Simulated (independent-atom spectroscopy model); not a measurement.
Model calculation of the angle-resolved photoelectron peak ratio of a uniform film on a substrate, with effective attenuation lengths from TPP-2M inelastic mean free paths (nominal band gaps) corrected for elastic scattering by the single-scattering albedo, Dirac-Hartree-Slater cross sections, magic-angle geometry in the dipole approximation. Angles are from the surface normal. Film Bi₂Se₃ (6.72 g/cm³) on GaN (6.15 g/cm³), photon energy 1486.7 eV, peaks Bi 4f7/2 (film) and Ga 2p3/2 (substrate).

Attenuation lengths: 2.25 nm for the film peak in the film, 0.873 nm for the substrate peak in the film and 0.707 nm in the substrate.

Q: The model is R = R∞·[1 − exp(−d/(L_f cos θ))]/exp(−d/(L_s cos θ)), with L_f and L_s the lengths of the film and substrate peaks in the film, and R∞ = 0.5732 the ratio of the two bulk signals. How thick is the film?

```
emission angle (°)  film/substrate ratio
                 0                 0.647
                10                 0.666
                20                 0.731
                30                 0.864
                40                  1.13
                45                  1.35
                50                  1.70
                55                  2.28
```

A: d = 1.0 nm. At normal emission 1 − exp(−d/L_f) = 0.359 and exp(−d/L_s) = 0.318, which gives R ≈ 0.647.
